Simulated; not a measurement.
**SiMo3 under strain — coordination and 97Mo quadrupole coupling**

Cell: an entry of the Crystallography Open Database (COD), relaxed with PBE at fixed cell and then changed (z compressed by 2 %, ions relaxed).

```cif
data_structure
_symmetry_space_group_name_H-M 'P 1'
_symmetry_Int_Tables_number 1
_cell_length_a 4.8930
_cell_length_b 4.8930
_cell_length_c 4.7951
_cell_angle_alpha 90.000
_cell_angle_beta 90.000
_cell_angle_gamma 90.000
_cell_volume 114.80
loop_
_atom_site_label
_atom_site_type_symbol
_atom_site_fract_x
_atom_site_fract_y
_atom_site_fract_z
_atom_site_occupancy
Si1 Si 0.00000 0.00000 0.00000 1
Si2 Si 0.50000 0.50000 0.50000 1
Mo3 Mo 0.25000 0.00000 0.50000 1
Mo4 Mo 0.50000 0.75000 0.00000 1
Mo5 Mo 0.75000 0.00000 0.50000 1
Mo6 Mo 0.50000 0.25000 0.00000 1
Mo7 Mo 0.00000 0.50000 0.75000 1
Mo8 Mo 0.00000 0.50000 0.25000 1
```

Atoms are numbered from 1 in the order listed; like atoms form one site, named after its first atom.

Method: Kohn–Sham DFT, PBE, plane waves and PAW, scalar-relativistic, 420 eV cutoff, Γ-centred 10×10×10 k-points, Fermi–Dirac smearing 0.05 eV.

Q(97Mo) = 255.0 mb.

Question: Rank these Mo sites by |C_Q|, smallest first.
A. Mo7: 10 Mo at 2.40–2.99 Å, 4 Si at 2.72 Å
B. Mo3: 10 Mo at 2.45–2.99 Å, 4 Si at 2.69–2.74 Å

Answer: B (26.5 MHz, η = 0.42), A (34.1 MHz, η = 0.00).

An axis of threefold or higher order runs through Mo7, so V_zz lies along it and η is zero.

With no gap above 0.1 eV, as in a metal, the gradients can converge slowly in k. Without spin–orbit coupling (the program notes it for Mo) the gradients can shift by some per cent, and by up to a factor of two, as the program warns. At this changed cell the PBE pressure is 8 GPa.

Run time: the run behind this (8 atoms in its input) took 53 s of wall time on one thread of Intel Xeon 6975P-C (Granite Rapids), with a peak memory of 0.94 GiB. The command was `dft run input.yaml --threads 1 --pin off --max-ram 3072MiB --backend cpu --events-out ev --progress --plain --runs-dir out`. The host was shared, so the time is rough. The program was a development build.
